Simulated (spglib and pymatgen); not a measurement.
**AlCl3 structure problem**

```
CELL_PARAMETERS angstrom
      2.97810    -5.15527     0.00000
      2.97810     5.15527     0.00000
     -1.91674     0.00000     5.99308
ATOMIC_POSITIONS crystal
  Al 0.83340 0.16660 0.00000
  Al 0.16660 0.83340 0.00000
  Cl 0.78881 0.78881 0.77849
  Cl 0.21119 0.21119 0.22151
  Cl 0.57097 0.93031 0.22058
  Cl 0.42903 0.06969 0.77942
  Cl 0.06969 0.42903 0.77942
  Cl 0.93031 0.57097 0.22058
```

Q: Write the same structure as an XYZ file.

A: 
```xyz
8
Lattice="2.9781 -5.1553 0.0000 2.9781 5.1553 0.0000 -1.9167 0.0000 5.9931" Properties=species:S:1:pos:R:3 pbc="T T T"
Al     2.9781    -3.4375     0.0000
Al     2.9781     3.4375     0.0000
Cl     3.2062     0.0000     4.6656
Cl     0.8333     0.0000     1.3275
Cl     4.0482     1.8525     1.3220
Cl    -0.0087    -1.8525     4.6711
Cl    -0.0087     1.8525     4.6711
Cl     4.0482    -1.8525     1.3220
```

The structure is the DFT-relaxed one (GGA, GGA+U or r2SCAN) of Materials Project entry mp-25469. By spglib and pymatgen, symprec 0.01 Å.
